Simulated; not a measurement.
MoAs2:
```
CELL_PARAMETERS angstrom
      4.57283     1.66343     0.00000
     -4.57283     1.66343     0.00000
     -3.78236     0.00000     6.77807
ATOMIC_POSITIONS crystal
  Mo 0.34685 0.65315 0.29881
  Mo 0.65315 0.34685 0.70119
  As 0.64647 0.35353 0.03256
  As 0.35353 0.64647 0.96744
  As 0.90253 0.09747 0.60623
  As 0.09747 0.90253 0.39377
```

Relaxed with PBE. Special points in fractions of this cell's reciprocal vectors: Γ (0.000, 0.000, 0.000); C (0.293, 0.293, 0.000); C2 (-0.293, 0.707, 0.000); Y2 (-0.500, 0.500, 0.000); M2 (-0.500, 0.500, 0.500); D (-0.268, 0.732, 0.500); D2 (0.268, 0.268, 0.500); A (0.000, 0.000, 0.500); L2 (0.000, 0.500, 0.500); V2 (0.000, 0.500, 0.000).

Question: List the band energies nearest the Fermi level at these points for the unnamed program at the PBE level (PAW).

Answer: In eV from the Fermi level; about four levels below and three above (degenerate sets whole), none deeper than 8.9 eV; points with the same levels are listed once.

```csv
k,below,above
Γ,-1.99 -1.93 -1.26 -0.37,0.29 1.67 1.87
C,-2.15 -1.85 -0.33 -0.08,0.73 0.97 1.51
Y2,-1.14 -0.93 -0.61 -0.33,1.36 1.48 1.77
M2,-1.69 -1.49 -0.97 -0.48,0.56 0.80 1.08
D,-2.96 -2.16 -1.52 -0.20,0.59 0.64 1.24
A,-2.42 -1.38 -1.08 -0.85,1.18 1.19 1.48
L2,-2.57 -2.12 -1.34 -0.74,0.43 1.19 1.28
V2,-2.98 -2.82 -2.28 -1.67,0.32 1.23 1.25
```

Space group C2/m. The first step of the workflow began from a Materials Project structure, measured or hypothetical; the Crystallography Open Database copy checked does not list it. COD files the formula under space group No. 5, so this cell is another polymorph or a model. Whether it is the stable phase at ambient conditions was not checked. Symmetry was held in the PBE relaxation; its stability against distortions is not shown here. The run is not spin-polarised. Scalar-relativistic: spin–orbit coupling is off unless named, which matters more the heavier the elements.

Potentials: the later of the program's two PAW sets.
